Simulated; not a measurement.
## LiHg$_{4}$ in the program, settings compared

The command:

```bash
dft run input.yaml --threads 1 --pin off --max-ram 2560MiB --backend cpu --events-out ev --progress --plain --runs-dir out
```

The input file (plane waves):

```yaml
crystal:
  lattice:
    - [0.0, 6.071453, 0.0]
    - [5.924214, -3.035726, 0.0]
    - [-0.20453, 3.035726, -10.197291]
  atoms:
    - { symbol: Li, position: [0.9258, 0.75, 0.75] }
    - { symbol: Li, position: [0.0742, 0.25, 0.25] }
    - { symbol: Hg, position: [0.9698, 0.4509, 0.8035] }
    - { symbol: Hg, position: [0.3224, 0.0491, 0.6965] }
    - { symbol: Hg, position: [0.0302, 0.5491, 0.1965] }
    - { symbol: Hg, position: [0.6776, 0.9509, 0.3035] }
    - { symbol: Hg, position: [0.7493, 0.6467, 0.5765] }
    - { symbol: Hg, position: [0.6791, 0.8533, 0.9235] }
    - { symbol: Hg, position: [0.2507, 0.3533, 0.4235] }
    - { symbol: Hg, position: [0.3209, 0.1467, 0.0765] }
  symmetry: { tolerance: 0.0003 }
kpoints:
  mp_grid: { grid: [4, 4, 4], shift: [0, 0, 0] }
magnetization:
  spin_polarized: false
scf:
  occupations: { method: fermi_dirac }
hamiltonian:
  pseudopotentials: { kind: paw }
  xc: pbe
basis:
  ecutwfc: 420
output:
  forces: true
  stress: true
  eigenvalues: true
```

Origin of the cell: a known structure type with other elements, at an estimated volume, so it need not be a known compound.

The smearing width isn't typed, so it takes its default of 0.1 eV.

Output of this run (shortened):

```
Pseudopotentials: kind: paw
Pseudopotential: Li, paw, valence charge 3, recommended cutoff 420 eV (normal), Li.paw
Pseudopotential: Hg, paw, valence charge 20, recommended cutoff 420 eV (normal), Hg.paw
Functional definition: PBE
  exchange = pbe_x(kappa = kappa, mu = beta*pi^2/3)
  correlation = pbe_c(beta = beta)
Crystal: 10 atoms, lattice volume = 366.782 Å³
Basis set: ecut = 420 eV, 7129 PW (Γ), exchange–correlation on 90×90×144 points (8 copies of the dense FFT grid, shifted against one another)
Bands: 100, of which v1, the nominal top of the filled ones, is band 83 counted from 1 (82 counted from 0)
Symmetry: 4 space group operations
Space group: C2/c (ITA 15), of the structure as read, at distance tolerance 2.1e-3 Å
k-points: 24 of 64
[… 4 lines left out …]
Initial density: superposition of atomic densities (neutral atoms: chi_scale 0, normalization atom), corrected by the library's trained network
Functional: x = pbe(κ = 0.804, μ = 0.219515), c = pbe(β = 0.066725)
SCF iter   1: F=—  HF=-110914.778322 eV  Δρ=2.33e-3  dr2=6.74e-2  defer=37
SCF iter   2: F=—  HF=-110914.786701 eV  Δρ=2.60e-3  dr2=5.09e-2  defer=58
SCF iter   3: F=—  HF=-110914.774537 eV  Δρ=3.81e-4  dr2=7.88e-4  defer=58
SCF iter   4: F=—  HF=-110914.774714 eV  Δρ=1.13e-4  dr2=9.41e-5  defer=58
SCF iter   5: F=—  HF=-110914.774830 eV  Δρ=6.34e-5  dr2=1.83e-5  defer=58
SCF iter   6: F=—  HF=-110914.774829 eV  Δρ=1.70e-5  dr2=1.57e-6  defer=56
SCF iter   7: F=-110914.774830 eV  HF=-110914.774830 eV  Δρ=3.43e-6  dr2=6.72e-8
SCF 1 converged in 7 iterations: F = -110914.774830 eV  dr2 = 6.72e-8
SCF converged after 7 iterations
Free energy (F): -110914.774830 eV
Harris-Foulkes:  -110914.774830 eV  (|F-HF|=3.30e-8)
Internal energy: -110914.632306 eV  (E = F + TS)
E sigma→0 (E₀):  -110914.703568 eV
Entropy (-TS):   -0.142523 eV (-14.252 meV/atom)
Fermi energy:    6.799276 eV
--- Per-component energies (eV) ---
  E_band       = -4597.306833
  E_kinetic    = 4890.670508
  E_local      = -28477.452564  (includes V_loc(G=0)·N_el)
  E_nonlocal   = 515.227160
  E_hartree    = 12092.281717
  E_xc         = -1783.340214
  E_vxc        = -2122.050978  (∫ρ·V_xc dr)
  E_paw        = -79610.668129  (= ΣΔE_a)
  E_vpaw       = -3588.255502  (= ΣTr[D̂ρ^β])
  E_aug_tail   = 0.007388  (compensation charges beyond the density's cutoff)
  E_ewald      = -18541.358172
  E_smearing   = -0.142523  (= −TS)
  Σ components = -110914.774830   (vs F -110914.774830, Δ=0.00e0)
--- Forces (eV/Å), atoms counted from 1 ---
  atom   1  Li    -0.000000     0.240745    -0.000000
  atom   2  Li     0.000000    -0.240745     0.000000
  atom   3  Hg    -1.021946     0.735841    -0.287944
[… 2 lines left out …]
  atom   6  Hg    -1.021945    -0.735842    -0.287944
  atom   7  Hg    -0.398576    -0.878007     1.177166
  atom   8  Hg     0.398576    -0.878007    -1.177166
  atom   9  Hg     0.398576     0.878007    -1.177166
  atom  10  Hg    -0.398576     0.878007     1.177166
  max |Σ_I F_I| component: 2.22e-16 eV/Å
--- Stress (GPa, compression-positive) ---
        1.583282      -0.000000      -0.389563
       -0.000000       1.934532      -0.000000
       -0.389563      -0.000000       2.242280
  P = ⅓ Tr σ = 1.9200 GPa (19.200 kbar)
```

The same input was run again with these changes:

1. `scf.n_extra_bands` default → 16; `scf.algorithm` default → direct_min
2. `basis.ecutrho_ratio` default → 12; `scf.initial_density.chi_scale` default → 0.0
3. `accuracy` default → high; `hamiltonian.xc` pbe → revpbe; `kpoints.mp_grid.grid` [4, 4, 4] → [6, 6, 6]
4. `crystal.lattice` scaled; `scf.max_iter` default → 100

```
 run        end  SCF iterations  P (GPa)  max force component (eV/Å)  moment (μB)  ΔE(σ→0) (meV/atom)
base  converged               7     1.92                       1.177            –                   0
   1  converged               5     1.92                       1.177            –                0.00
   2  converged               9     1.92                       1.177            –                0.02
   3  converged              11     3.03                       1.225            –                   –
   4  converged               7   182.26                      13.436            –                   –
```

Energies are compared only where functional, datasets, charge and starting cell are the same.

Not properties of the system: run 4 (a lattice far too small).

Caveats of the base run: no spin-orbit coupling, though heavy elements are present; the k mesh is coarse if the cell is a metal.

Run 3: forces of this functional can be a tenth off on datasets made under PBE.

The base run ran for 81 s on 1 thread of Arm Neoverse N1, on a shared host, peak memory 0.9 GiB, from the program's own first density.
